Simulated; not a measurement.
AlAs:
```
CELL_PARAMETERS angstrom
      4.04175     0.00000     0.00000
     -2.02088     3.50026     0.00000
      0.00000     0.00000     6.64234
ATOMIC_POSITIONS crystal
  Al 0.33333 0.66667 0.00073
  Al 0.66667 0.33333 0.50073
  As 0.33333 0.66667 0.37527
  As 0.66667 0.33333 0.87527
```

Relaxed with PBE. Special points in fractions of this cell's reciprocal vectors: Γ (0.000, 0.000, 0.000); M (0.500, 0.000, 0.000); K (0.333, 0.333, 0.000); A (0.000, 0.000, 0.500); L (0.500, 0.000, 0.500); H (0.333, 0.333, 0.500).

Problem. List the band energies nearest the valence-band maximum at these points for PBE in a plane-wave PAW code.

Solution. In eV from the valence-band maximum; about four levels below and three above (degenerate sets whole), none deeper than 8.9 eV; points with the same levels are listed once.

| k | below | above |
|---|---|---|
| Γ | -0.94 -0.94 -0.12 0.00 0.00 | 1.70 1.79 3.95 3.95 |
| M | -3.44 -2.17 -1.98 -0.88 | 1.77 2.98 3.77 |
| K | -3.92 -2.54 -2.54 -2.37 | 2.26 5.67 5.67 |
| A | -0.52 -0.52 -0.52 -0.52 | 2.44 2.44 4.53 4.53 4.53 4.53 |
| L | -1.70 -1.70 -1.63 -1.63 | 1.92 1.92 3.13 3.13 |
| H | -3.30 -3.30 -1.28 -1.28 | 2.66 2.66 4.60 4.60 |

Space group P6_3mc (wurtzite). The first step of the workflow began from a Materials Project structure, measured or hypothetical; the Crystallography Open Database copy checked does not list it. It is not the phase usual at ambient conditions (space group No. 216). The cell was relaxed with PBE under the symmetry of its start; whether a distortion lowers the energy is not shown. Scalar-relativistic: spin–orbit coupling is off unless named, which matters more the heavier the elements.

Potentials: the later of the program's two PAW sets.
